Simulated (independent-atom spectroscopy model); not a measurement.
**Photoelectron survey of Gd₂MgNi₂**

Material: Gd₂MgNi₂, density 7.422 g/cm³ (from a DFT-relaxed cell). Simulated without chemical shifts from Dirac-Slater cross sections, dipole angular factors and TPP-2M paths; analyser transmission is flat. The TPP-2M gap parameter is set to 0, which shortens the paths if the solid is an insulator. At this photon energy non-dipole terms are ignored and TPP-2M is extrapolated. Listed are full shells bound by more than 14 eV, with kinetic energy above 150 eV and area above 1 % of the strongest (a doublet is listed only if both partners pass the cuts on binding and kinetic energy, and then whole if its stronger partner passes 1 %); Auger lines and the 2s levels of N, O and F are left out, and shallow levels are bands in real solids.

Conditions: photon energy 5414.7 eV, 54.7° between source and analyser.

| binding energy (eV) | assignment | relative intensity |
| --- | --- | --- |
| 20.0 | Gd 5p | 6.3 |
| 36.0 | Gd 5s | 2.6 |
| 66.2 | Ni 3p3/2 | 3.6 |
| 68.0 | Ni 3p1/2 | 1.9 |
| 110.8 | Ni 3s | 5.6 |
| 142.6 | Gd 4d | 29.9 |
| 271.0 | Gd 4p3/2 | 27.2 |
| 286.0 | Gd 4p1/2 | 15.1 |
| 378.6 | Gd 4s | 14.0 |
| 852.7 | Ni 2p3/2 | 25.5 |
| 870.0 | Ni 2p1/2 | 13.6 |
| 1008.6 | Ni 2s | 32.7 |
| 1189.6 | Gd 3d5/2 | 80.2 |
| 1221.9 | Gd 3d3/2 | 58.1 |
| 1303.0 | Mg 1s | 13.2 |
| 1544.0 | Gd 3p3/2 | 100.0 |
| 1688.0 | Gd 3p1/2 | 53.0 |
| 1881.0 | Gd 3s | 41.0 |

Question: How do the shares of the listed intensity compare with the atomic fractions?

Answer: Gd: 81.6 % of the intensity, 40.0 % of the atoms; Ni: 15.8 % of the intensity, 40.0 % of the atoms; Mg: 2.5 % of the intensity, 20.0 % of the atoms. Subshell cross sections and mean free paths differ from peak to peak.
